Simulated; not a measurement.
With LDA (plane waves, PAW), Ti in the hexagonal phase (P6/mmm; Ti on 1a, Ti on 2d) relaxes to a = 4.451 Å, c = 2.770 Å.

Electronic character: metallic (no gap).

This is a known high-pressure phase of the composition, computed here at zero pressure and temperature. Symmetry was held in the LDA relaxation; its stability against distortions is not shown here. The run is not spin-polarised. Axis ratios of metals converge slowly with the k-mesh, so a and c are less sure than the volume.

Potentials: the earlier of the program's two PAW sets. The files were generated under PBE; for other functionals the program regenerates the frozen cores, and for LDA and PBEsol the local potential too.
